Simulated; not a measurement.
Relaxed candidate structures of Pt:

A. P6₃/mmc (No. 194), hP4; a = b = 2.7202 Å, c = 9.9191 Å, α = β = 90.00°, γ = 120.00°; Pt 4f (0.333, 0.667, 0.119)

B. P6/mmm (No. 191), hP3; a = b = 5.208 Å, c = 2.582 Å, α = β = 90.00°, γ = 120.00°; Pt 3g (0.500, 0.500, 0.500)

C. Pm-3m (No. 221), cP1, AFLOW prototype A_cP1_221_a (A_h); a = 2.6034 Å, b = 2.6034 Å, c = 2.6034 Å, α = 90.00°, β = 90.00°, γ = 90.00°; Pt 1b (0.500, 0.500, 0.500)

D. Pa-3 (No. 205), cP8; a = b = c = 5.0320 Å, α = β = γ = 90.00°; Pt 8c (0.155, 0.155, 0.155)

E. P4₃2₁2 (No. 96), tP12; a = b = 5.070 Å, c = 7.728 Å, α = β = γ = 90.00°; Pt 4a (0.209, 0.209, 0.000); Pt 8b (0.213, 0.328, 0.336)

F. Im-3m (No. 229), cI2, bcc (W type); a = b = c = 3.140 Å, α = β = γ = 90.00°; Pt 2a (0.000, 0.000, 0.000)

**Question.** Put the candidates in order of energy per atom, lowest first, for r2SCAN (plane waves to 500 eV, PAW, scalar-relativistic).

**Answer.** A (reference), F (+0.04 eV/atom), E (+0.14 eV/atom), D (+0.18 eV/atom), C (+0.37 eV/atom), B (+0.51 eV/atom)

The lowest structure calculated, I4/mmm, tI2, AFLOW prototype A_tI2_139_a (A_a), is not among these; it lies 0.05 eV/atom below the lowest of them. Fcc, the structure that platinum really has, was also calculated and is not among these either; it comes out practically level with I4/mmm, too close to tell which of the two is lower. Probably no minimum, since a slightly shaken restart fell lower: Pm-3m, cP1, AFLOW prototype A_cP1_221_a (A_h) (by 0.33 eV/atom, to simple hexagonal P6/mmm with one atom per cell, which is not candidate B). 1 run with a doubtful electronic state, a coarser numerical grid, an end not at rest or a source that can't be used is left out. Each run could gain symmetry but not lose that of its start, so entries can be saddle points. All of these are generated cells (placed on structure types, drawn at random, substituted or restacked) that were not matched to a known phase here. Static energies at zero pressure. No spin polarisation in the result.
